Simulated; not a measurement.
LiF (CsCl type, space group No. 221) at seven volumes, DFT-PBEsol with PAW potentials, scaled uniformly. One row is withheld.

```tsv
V (Å³/atom)	P (GPa)	gap on the k-mesh (eV)
7.309	8.44	8.60
7.550	5.16	8.29
7.791	2.36	8.00
8.032	-0.02	7.74
8.273	-2.06	7.49
8.514	-3.80	7.26
8.755	?	?
```

### Question
Fit the shown pressures and predict the withheld one.

### Answer
Third-order Birch–Murnaghan: P = (3/2)B₀(x^(7/2) − x^(5/2))[1 + (3/4)(B′ − 4)(x − 1)] with x = (V₀/V)^(2/3). Least squares on the six rows gives V₀ = 8.030 Å³/atom, B₀ = 73.46 GPa, B′ = 4.25. At V = 8.755, x = 0.9440 and P = -5.29 GPa. The run itself gave -5.28 GPa.

### Question
Do the same for the gap.

### Answer
A parabola in y = ln(V/V₀) gives E_g = 7.74 + (-8.5)y + (6)y² eV; at y = 0.0864 that is 7.05 eV. The run gave 7.05 eV.

Space group Pm-3m (CsCl type). The workflow started from a Materials Project entry (that database holds measured and hypothetical structures alike); the Crystallography Open Database copy checked does not list it. It is not the phase usual at ambient conditions (space group No. 225). The PBEsol relaxation kept the symmetry of its start. At this level the phase is mechanically unstable.

Potentials: the later of the program's two PAW sets.
